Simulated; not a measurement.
Ca7ZrN6: field gradients at two levels of theory

Cell: a Materials Project structure (computed, not necessarily an observed phase).

Space group Ibam (No. 72); a = 6.3960, b = 11.7944, c = 13.0746 Å.

| site | Wyckoff | site symmetry | x | y | z |
| --- | --- | --- | --- | --- | --- |
| Ca1 | 8j | ..m | 0.7809 | 0.4579 | 0.5000 |
| Ca5 | 16k | 1 | 0.6128 | 0.2721 | 0.8787 |
| Ca13 | 4b | 222 | 0.5000 | 0.0000 | 0.2500 |
| Zr | 4a | 222 | 0.0000 | 0.0000 | 0.2500 |
| N17 | 16k | 1 | 0.2008 | 0.8914 | 0.1707 |
| N25 | 8j | ..m | 0.3790 | 0.8430 | 0.5000 |

One atom of each set is listed; the run and its k-mesh use a cell of 28 atoms with edges of 9.37, 9.37, 9.37 Å.

First run. Level of theory: DFT, PBE, plane waves and PAW, scalar-relativistic, 420 eV cutoff, Γ-centred 5×5×5 k-points, Fermi–Dirac smearing 0.02 eV.

```
site  V_zz (10²¹ V/m²)     η
 Ca1              5.23  0.61
 Ca5             -4.28  0.31
Ca13             -5.54  0.38
  Zr              9.24  0.10
 N17             -3.31  0.85
 N25              0.65  0.85
```

Second run. The same atoms and settings, except that the functional is r2SCAN and the cutoff is 500 eV.

(1) Given the first result, estimate the second.

## Answers

(1) 

| site | V_zz | η | change of V_zz |
| --- | --- | --- | --- |
| Ca1 | 5.41 | 0.62 | +0.18 |
| Ca5 | -4.36 | 0.32 | -0.08 |
| Ca13 | -5.66 | 0.41 | -0.12 |
| Zr | 9.21 | 0.10 | -0.03 |
| N17 | -3.46 | 0.88 | -0.15 |
| N25 | 0.75 | 0.85 | +0.10 |

The largest change of V_zz is on Ca1, from 5.23 to 5.41. In per cent, |V_zz| changes by +2 to +4 on Ca, 0 on Zr, +4 to +14 on N (all sites that start above 0.5).

For the first run: Without spin–orbit coupling (the program notes it for Zr) the gradients can shift by some per cent, and by up to a factor of two, as the program warns.
For the second run: The largest force is 0.3 eV/Å, so the atoms aren't at the calculated equilibrium and relaxing them would move these values. Without spin–orbit coupling (the program notes it for Zr) the gradients can shift by some per cent, and by up to a factor of two, as the program warns.

Time and hardware: of two timed runs behind this (inputs of 28 atoms), the shorter took 5.8 min of wall time and the longer 8.3 min, on 2 threads of Intel Xeon at 2.5 GHz (Skylake/Cascade Lake). Launch command: `dft run input.yaml --threads 2 --pin off --max-ram 5120MiB --backend cpu --events-out ev --progress --plain --runs-dir out`. The hosts were shared, so the times are rough. The program was a development build.
